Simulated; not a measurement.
AgI (rock salt, Fm-3m) at seven volumes, PBEsol (plane waves, PAW), scaled uniformly. One row is withheld.

```
V (Å³/atom)  P (GPa)
-----------  -------
24.392          5.73
25.196          3.44
26.000             ?
26.804          0.00
27.608         -1.28
28.413         -2.33
29.217         -3.19
```

**Question.** Fit the shown pressures and predict the withheld one.

**Answer.** Third-order Birch–Murnaghan: P = (3/2)B₀(x^(7/2) − x^(5/2))[1 + (3/4)(B′ − 4)(x − 1)] with x = (V₀/V)^(2/3). Least squares on the six rows gives V₀ = 26.804 Å³/atom, B₀ = 46.91 GPa, B′ = 5.50. At V = 26.000, x = 1.0205 and P = 1.55 GPa. The run itself gave 1.56 GPa.

This is a known high-pressure phase of the composition, computed here at zero temperature, at volumes scaled about its zero-pressure cell. Symmetry was held in the PBEsol relaxation; whether a distortion lowers the energy is not shown. No spin polarisation was allowed. Scalar-relativistic: spin–orbit coupling is off unless named, which matters more the heavier the elements.

Potentials: the earlier of the program's two PAW sets. The files were generated under PBE; for other functionals the program regenerates the frozen cores, and for LDA and PBEsol the local potential too.
